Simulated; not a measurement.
Input file for the program:

Input:
```yaml
crystal:
  lattice:
    - [3.4855624841, -2.4481659063, 0.0]
    - [3.4855624841, 2.4481659063, 0.0]
    - [0.0, 0.0, 6.9718641781]
  atoms:
    - { symbol: Ba, position: [0.7507354701, 0.2492645299, 0.25] }
    - { symbol: Ba, position: [0.2492645299, 0.7507354701, 0.75] }
kpoints:
  mp_grid: { grid: [10, 10, 6] }
basis: { xc_grid: 2 }
hamiltonian:
  xc: pbe
  dispersion: d3bj
  pseudopotentials: { kind: paw }
scf:
  occupations: { method: gaussian, width: 0.1 }
relax:
  f_tol: 0.01
  max_steps: 60
  cell: { stress_tol: 0.004 }
output: { eigenvalues: true }
```

Output (shortened):

```
Pseudopotential: Ba, paw, valence charge 10
Functional definition: PBE
Crystal: 2 atoms, lattice volume = 118.985 Å³
Basis set: ecut = 420 eV, 2329 PW (Γ), exchange–correlation on 60×60×96 points (8 copies of the dense FFT grid, shifted against one another)
Bands: 14, of which v1, the nominal top of the filled ones, is band 10 counted from 1 (9 counted from 0)
Symmetry: 8 space group operations
Space group: Cmcm (ITA 63), of the structure as read, at distance tolerance 4.9e-5 Å
k-points: 124 of 600
SCF iter   1: F=—  HF=-11899.493830 eV  |F-HF|=—  |Δ(HF+E_count)|=         —  Δρ=1.14e-3  dr2=2.21e-3  ethr=1.77e-3  ⟨swp⟩=6.2  Hψ=11257  notcnv=0
preconditioner: auto → Kerker (q_TF=auto, 2.027 Å⁻¹)
SCF iter   2: F=—  HF=-11899.493945 eV  |F-HF|=—  |Δ(HF+E_count)|=   1.15e-4  Δρ=8.05e-4  dr2=1.17e-3  ethr=1.11e-5  ⟨swp⟩=2.1  Hψ=3673  notcnv=0
SCF iter   3: F=—  HF=-11899.494077 eV  |F-HF|=—  |Δ(HF+E_count)|=   1.32e-4  Δρ=1.38e-4  dr2=2.58e-5  ethr=5.85e-6  ⟨swp⟩=3.0  Hψ=2984  notcnv=0
SCF iter   4: F=—  HF=-11899.494086 eV  |F-HF|=—  |Δ(HF+E_count)|=   8.54e-6  Δρ=6.61e-5  dr2=2.34e-6  ethr=1.29e-7  ⟨swp⟩=2.8  Hψ=3004  notcnv=0
SCF iter   5: F=—  HF=-11899.494089 eV  |F-HF|=—  |Δ(HF+E_count)|=   3.00e-6  Δρ=1.05e-5  dr2=1.18e-7  ethr=1.17e-8  ⟨swp⟩=2.0  Hψ=2983  notcnv=0
SCF iter   6: F=-11899.494089 eV  HF=-11899.494089 eV  |F-HF|=9.62e-10  |Δ(HF+E_count)|=   3.02e-8  Δρ=2.48e-6  dr2=5.62e-9  ethr=5.00e-10  ⟨swp⟩=5.3  Hψ=8367  notcnv=0
SCF 1 converged in 6 iterations: F = -11899.494089 eV  dr2 = 5.62e-9
relax step   1: F+E_penalty+E_count = -11899.49408894 eV  Δ(F+E_penalty+E_count) = +0.000e0 eV  max|allowed force component| = 4.910e-3 eV/Å  Δτ_max = 0.0000 Å  P = +0.029 GPa  Ω = 118.985 Å³  (6 SCF iters, dr2 threshold 1.00e-7 eV, accepted)
Crystal: 2 atoms, lattice volume = 119.090 Å³
iter 1 solved again at ethr=1.41e-8 eV; its pass at ethr=3.10e-3 eV (dr2=2.82e-6 eV) is discarded
SCF iter   1: F=—  HF=-11899.494143 eV  |F-HF|=—  |Δ(HF+E_count)|=         —  Δρ=3.59e-5  dr2=9.62e-7  ethr=1.41e-8  ⟨swp⟩=3.8  Hψ=14585  notcnv=0
preconditioner: auto → Kerker (q_TF=auto, 2.027 Å⁻¹)
SCF iter   2: F=—  HF=-11899.494145 eV  |F-HF|=—  |Δ(HF+E_count)|=   2.05e-6  Δρ=2.04e-5  dr2=3.38e-7  ethr=4.81e-9  ⟨swp⟩=1.2  Hψ=1889  notcnv=0
SCF iter   3: F=—  HF=-11899.494145 eV  |F-HF|=—  |Δ(HF+E_count)|=   1.88e-7  Δρ=3.00e-6  dr2=1.52e-8  ethr=1.69e-9  ⟨swp⟩=2.1  Hψ=2674  notcnv=0
SCF iter   4: F=-11899.494145 eV  HF=-11899.494145 eV  |F-HF|=4.75e-10  |Δ(HF+E_count)|=   9.25e-9  Δρ=6.19e-7  dr2=1.30e-9  ethr=5.06e-11  ⟨swp⟩=4.7  Hψ=6651  notcnv=0
SCF 2 converged in 4 iterations: F = -11899.494145 eV  dr2 = 1.30e-9
relax step   2: F+E_penalty+E_count = -11899.49414543 eV  Δ(F+E_penalty+E_count) = -5.649e-5 eV  max|allowed force component| = 2.256e-3 eV/Å  Δτ_max = 0.0019 Å  P = +0.021 GPa  Ω = 119.090 Å³  energy of the carried Pulay correction = -9.251e-7 eV  (4 SCF …
Crystal: 2 atoms, lattice volume = 119.464 Å³
Basis set: ecut = 420 eV, 2337 PW (Γ), exchange–correlation on 60×60×96 points (8 copies of the dense FFT grid, shifted against one another)
iter 1 solved again at ethr=1.73e-7 eV; its pass at ethr=3.10e-3 eV (dr2=3.46e-5 eV) is discarded
SCF iter   1: F=—  HF=-11899.494231 eV  |F-HF|=—  |Δ(HF+E_count)|=         —  Δρ=7.47e-5  dr2=6.24e-6  ethr=1.73e-7  ⟨swp⟩=3.3  Hψ=14304  notcnv=0
preconditioner: auto → Kerker (q_TF=auto, 2.025 Å⁻¹)
SCF iter   2: F=—  HF=-11899.494233 eV  |F-HF|=—  |Δ(HF+E_count)|=   2.10e-6  Δρ=4.48e-5  dr2=2.53e-6  ethr=3.12e-8  ⟨swp⟩=1.1  Hψ=1872  notcnv=0
SCF iter   3: F=—  HF=-11899.494234 eV  |F-HF|=—  |Δ(HF+E_count)|=   6.88e-7  Δρ=7.31e-6  dr2=1.01e-7  ethr=1.27e-8  ⟨swp⟩=2.9  Hψ=2977  notcnv=0
SCF iter   4: F=-11899.494234 eV  HF=-11899.494234 eV  |F-HF|=8.91e-10  |Δ(HF+E_count)|=   2.52e-8  Δρ=1.42e-6  dr2=5.41e-9  ethr=3.41e-11  ⟨swp⟩=4.0  Hψ=7500  notcnv=0
SCF 3 converged in 4 iterations: F = -11899.494234 eV  dr2 = 5.41e-9
relax step   3: F+E_penalty+E_count = -11899.49423363 eV  Δ(F+E_penalty+E_count) = -8.820e-5 eV  max|allowed force component| = 6.740e-4 eV/Å  Δτ_max = 0.0021 Å  P = -0.008 GPa  Ω = 119.464 Å³  energy of the carried Pulay correction = -4.228e-6 eV  (4 SCF …
Crystal: 2 atoms, lattice volume = 119.366 Å³
iter 1 solved again at ethr=1.11e-7 eV; its pass at ethr=3.10e-3 eV (dr2=2.23e-5 eV) is discarded
SCF iter   1: F=—  HF=-11899.494265 eV  |F-HF|=—  |Δ(HF+E_count)|=         —  Δρ=3.93e-5  dr2=2.04e-6  ethr=1.11e-7  ⟨swp⟩=3.5  Hψ=14326  notcnv=0
preconditioner: auto → Kerker (q_TF=auto, 2.026 Å⁻¹)
SCF iter   2: F=—  HF=-11899.494267 eV  |F-HF|=—  |Δ(HF+E_count)|=   2.19e-6  Δρ=2.54e-5  dr2=1.00e-6  ethr=1.02e-8  ⟨swp⟩=1.1  Hψ=1780  notcnv=0
SCF iter   3: F=—  HF=-11899.494268 eV  |F-HF|=—  |Δ(HF+E_count)|=   3.37e-7  Δρ=4.45e-6  dr2=3.03e-8  ethr=5.00e-9  ⟨swp⟩=2.9  Hψ=2761  notcnv=0
SCF iter   4: F=-11899.494268 eV  HF=-11899.494268 eV  |F-HF|=8.37e-11  |Δ(HF+E_count)|=   3.82e-9  Δρ=6.51e-7  dr2=8.49e-10  ethr=7.42e-12  ⟨swp⟩=3.3  Hψ=7806  notcnv=0
SCF 4 converged in 4 iterations: F = -11899.494268 eV  dr2 = 8.49e-10
relax step   4: F+E_penalty+E_count = -11899.49426769 eV  Δ(F+E_penalty+E_count) = -3.407e-5 eV  max|allowed force component| = 5.391e-5 eV/Å  Δτ_max = 0.0005 Å  P = -0.001 GPa  Ω = 119.366 Å³  energy of the carried Pulay correction = -3.373e-6 eV  (4 SCF …
Crystal: 2 atoms, lattice volume = 119.354 Å³
iter 1 solved again at ethr=1.31e-8 eV; its pass at ethr=3.10e-3 eV (dr2=2.63e-6 eV) is discarded
SCF iter   1: F=—  HF=-11899.494269 eV  |F-HF|=—  |Δ(HF+E_count)|=         —  Δρ=1.21e-5  dr2=1.98e-7  ethr=1.31e-8  ⟨swp⟩=3.4  Hψ=14301  notcnv=0
preconditioner: auto → Kerker (q_TF=auto, 2.026 Å⁻¹)
SCF iter   2: F=—  HF=-11899.494271 eV  |F-HF|=—  |Δ(HF+E_count)|=   1.80e-6  Δρ=7.89e-6  dr2=1.01e-7  ethr=9.90e-10  ⟨swp⟩=1.1  Hψ=1764  notcnv=0
SCF iter   3: F=—  HF=-11899.494271 eV  |F-HF|=—  |Δ(HF+E_count)|=   3.35e-8  Δρ=1.40e-6  dr2=2.32e-9  ethr=5.05e-10  ⟨swp⟩=2.1  Hψ=2280  notcnv=0
SCF iter   4: F=-11899.494271 eV  HF=-11899.494271 eV  |F-HF|=1.09e-11  |Δ(HF+E_count)|=  6.48e-10  Δρ=1.69e-7  dr2=4.52e-11  ethr=1.00e-12  ⟨swp⟩=3.7  Hψ=7915  notcnv=0
SCF 5 converged in 4 iterations: F = -11899.494271 eV  dr2 = 4.52e-11
relax step   5: F+E_penalty+E_count = -11899.49427129 eV  Δ(F+E_penalty+E_count) = -3.592e-6 eV  max|allowed force component| = 9.410e-6 eV/Å  Δτ_max = 0.0000 Å  P =  0.000 GPa  Ω = 119.354 Å³  energy of the carried Pulay correction = -3.265e-6 eV  (4 SCF …
Crystal: 2 atoms, lattice volume = 119.352 Å³
iter 1 solved again at ethr=4.05e-9 eV; its pass at ethr=3.10e-3 eV (dr2=8.10e-7 eV) is discarded
SCF iter   1: F=—  HF=-11899.494270 eV  |F-HF|=—  |Δ(HF+E_count)|=         —  Δρ=6.65e-6  dr2=5.84e-8  ethr=4.05e-9  ⟨swp⟩=3.4  Hψ=14274  notcnv=0
preconditioner: auto → Kerker (q_TF=auto, 2.026 Å⁻¹)
SCF iter   2: F=—  HF=-11899.494272 eV  |F-HF|=—  |Δ(HF+E_count)|=   1.95e-6  Δρ=4.36e-6  dr2=3.00e-8  ethr=2.92e-10  ⟨swp⟩=1.1  Hψ=1764  notcnv=0
SCF iter   3: F=—  HF=-11899.494272 eV  |F-HF|=—  |Δ(HF+E_count)|=   1.09e-8  Δρ=7.74e-7  dr2=6.43e-10  ethr=1.50e-10  ⟨swp⟩=2.2  Hψ=2392  notcnv=0
SCF iter   4: F=—  HF=-11899.494272 eV  |F-HF|=—  |Δ(HF+E_count)|=  2.04e-10  Δρ=1.03e-7  dr2=1.63e-11  ethr=3.22e-12  ⟨swp⟩=2.4  Hψ=2986  notcnv=0
SCF iter   5: F=—  HF=-11899.494272 eV  |F-HF|=—  |Δ(HF+E_count)|=  5.46e-12  Δρ=3.26e-8  dr2=1.85e-12  ethr=8.16e-14 (applied; sched 1.00e-12)  ⟨swp⟩=2.1  Hψ=2900  notcnv=0
SCF iter   6: F=-11899.494272 eV  HF=-11899.494272 eV  |F-HF|=5.46e-12  |Δ(HF+E_count)|=  1.82e-12  Δρ=5.01e-9  dr2=2.91e-14  ethr=1.00e-12  ⟨swp⟩=3.1  Hψ=7599  notcnv=0
SCF 6 converged in 6 iterations: F = -11899.494272 eV  dr2 = 2.91e-14
relax step   6: F+E_penalty+E_count = -11899.49427181 eV  Δ(F+E_penalty+E_count) = -5.232e-7 eV  max|allowed force component| = 1.974e-5 eV/Å  Δτ_max = 0.0000 Å  P =  0.000 GPa  Ω = 119.352 Å³  energy of the carried Pulay correction = -3.250e-6 eV  (6 SCF iters, accepted)
Crystal: 2 atoms, lattice volume = 119.352 Å³
iter 1 solved again at ethr=1.63e-8 eV; its pass at ethr=3.10e-3 eV (dr2=3.26e-6 eV) is discarded
SCF iter   1: F=—  HF=-11899.494273 eV  |F-HF|=—  |Δ(HF+E_count)|=         —  Δρ=2.35e-6  dr2=6.03e-10  ethr=1.63e-8  ⟨swp⟩=4.0  Hψ=17724  notcnv=0
preconditioner: auto → Kerker (q_TF=auto, 2.026 Å⁻¹)
SCF iter   2: F=—  HF=-11899.494275 eV  |F-HF|=—  |Δ(HF+E_count)|=   2.01e-6  Δρ=1.22e-6  dr2=1.69e-10  ethr=3.02e-12  ⟨swp⟩=3.0  Hψ=4057  notcnv=0
SCF iter   3: F=—  HF=-11899.494275 eV  |F-HF|=—  |Δ(HF+E_count)|=   6.69e-9  Δρ=1.27e-7  dr2=4.34e-12  ethr=8.44e-13 (applied; sched 1.00e-12)  ⟨swp⟩=2.0  Hψ=2979  notcnv=0
SCF iter   4: F=—  HF=-11899.494275 eV  |F-HF|=—  |Δ(HF+E_count)|=  4.73e-11  Δρ=3.26e-8  dr2=1.06e-12  ethr=2.17e-14 (applied; sched 1.00e-12)  ⟨swp⟩=2.4  Hψ=2963  notcnv=0
SCF iter   5: F=-11899.494275 eV  HF=-11899.494275 eV  |F-HF|=1.82e-12  |Δ(HF+E_count)|=  3.64e-12  Δρ=3.01e-9  dr2=1.88e-14  ethr=1.00e-12  ⟨swp⟩=3.2  Hψ=7555  notcnv=0
SCF 7 converged in 5 iterations: F = -11899.494275 eV  dr2 = 1.88e-14
relax step   7: F+E_penalty+E_count = -11899.49427503 eV  Δ(F+E_penalty+E_count) = -3.220e-6 eV  max|allowed force component| = 1.974e-5 eV/Å  Δτ_max = 0.0000 Å  P =  0.000 GPa  Ω = 119.352 Å³  stress off target by 3.68e-5 GPa  SCF on the basis re-selected at …
basis re-selected at this cell: Δ(F+E_penalty+E_count) = -3.220e-6 eV, ΔP =  0.000 GPa vs the last step
the relaxation is at rest under the 8 symmetry operations that the run kept from its start: a minimum is not shown …
SCF converged after 5 iterations
Stability not checked: this state was not tested for a lower state beside it, because too few of the mixer's solves of this state at the end of the SCF gave a …
Free energy (F): -11899.494275 eV
Harris-Foulkes:  -11899.494275 eV  (|F-HF|=1.82e-12)
Internal energy: -11899.481632 eV  (E = F + TS)
E sigma→0 (E₀):  -11899.487953 eV
Entropy (-TS):   -0.012643 eV (-6.322 meV/atom)
Fermi energy:    6.230865 eV
--- Per-component energies (eV) ---
  E_band       = -159.978099
  E_kinetic    = 333.623932
  E_local      = -726.443921  (includes V_loc(G=0)·N_el)
  E_nonlocal   = 114.369671
  E_hartree    = 228.906509
  E_xc         = -333.442416
  E_vxc        = -267.747843  (∫ρ·V_xc dr)
  E_paw        = -10451.724575  (= ΣΔE_a)
  E_vpaw       = -71.592953  (= ΣTr[D̂ρ^β])
  E_aug_tail   = -0.000003  (compensation charges beyond the density's cutoff)
  E_ewald      = -1064.350820
  E_disp       = -0.420009  (pairwise vdW)
  E_smearing   = -0.012643  (= −TS)
  E_closure    =  0.000000  (closes the sum)
  Σ components = -11899.494275   (vs F -11899.494275, Δ=0.00e0)
  [band-id]    e_kinetic+e_local+e_nonlocal+2·e_hartree+e_vxc+e_vpaw+e_augmentation_tail = -159.978099   (vs E_band -159.978099, Δ=-6.05e-7)
--- Forces (eV/Å), atoms counted from 1 ---
  atom   1  Ba     0.00000000     0.00001974     0.00000000
  atom   2  Ba     0.00000000    -0.00001974     0.00000000
  max |Σ_I F_I| component: 0.0 eV/Å
--- Stress (GPa, compression-positive) ---
       -0.000037       0.000000       0.000000
        0.000000      -0.000027       0.000000
        0.000000       0.000000      -0.000036
  P = ⅓ Tr σ =  0.0000 GPa ( 0.000 kbar)
--- Band table (eV; the first three rows and the last of 124) ---
  k-point 0: bands = ["-22.5258", "-22.4710", "-7.9894", "-7.6181", "-7.4489", "-7.4442", "-7.4441", "-7.4430", "3.4870", "5.3317", "6.9278", "7.6542", "8.1376", "8.1497"]
  k-point 1: bands = ["-22.5222", "-22.4747", "-7.9556", "-7.6068", "-7.4837", "-7.4562", "-7.4485", "-7.4434", "3.6257", "5.2833", "6.9858", "7.4640", "8.0153", "8.0874"]
  k-point 2: bands = ["-22.5122", "-22.4848", "-7.8614", "-7.5895", "-7.5757", "-7.4888", "-7.4474", "-7.4444", "4.0116", "5.0387", "7.1547", "7.2649", "7.7309", "7.7932"]
  k-point 123: bands = ["-22.4505", "-22.4505", "-7.9076", "-7.9076", "-7.7237", "-7.7237", "-7.6393", "-7.6393", "5.9912", "5.9912", "6.4366", "6.4366", "8.0817", "8.0817"]
--- Relaxed structure (6 steps of the walk, 6 accepted, 1 SCFs on fresh bases) ---
  F+E_penalty+E_count = -11899.49427503 eV   max|allowed force component| = 1.974e-5 eV/Å   (the final SCF, on the basis selected at the relaxed cell)
  cell:  # Å, volume = 119.3521 Å³
    - [3.4751569376605893, -2.4668325200746173, 0.0]
    - [3.4751569376605893, 2.4668325200746173, 0.0]
    - [0.0, 0.0, 6.961232195419205]
  atoms:
    - { symbol: Ba, position: [0.7500029327614641, 0.24999706723853587, 0.25] }
    - { symbol: Ba, position: [0.24999706723853587, 0.7500029327614641, 0.7500000000000001] }
```

Cost: about 80 core-seconds (a rough figure) on shared cores.

Space group Fmmm (nearly bcc (W type)). The cell lies within 0.08 Å of space group Im-3m (bcc (W type)), and the k-point mesh on this two-atom cell lacks the cubic symmetry, so the small distortion may come from the mesh and is no evidence that barium is orthorhombic. The PBE+D3(BJ) relaxation kept the symmetry operations of its start (Cmcm). The pairwise dispersion correction was not fitted to metals. Point labels and valley counts follow the cell and symmetry of the run, lower than the named group. Spin–orbit coupling is left out wherever it is not named.

Potentials: the later of the program's two PAW sets.

The program is a plane-wave DFT code.
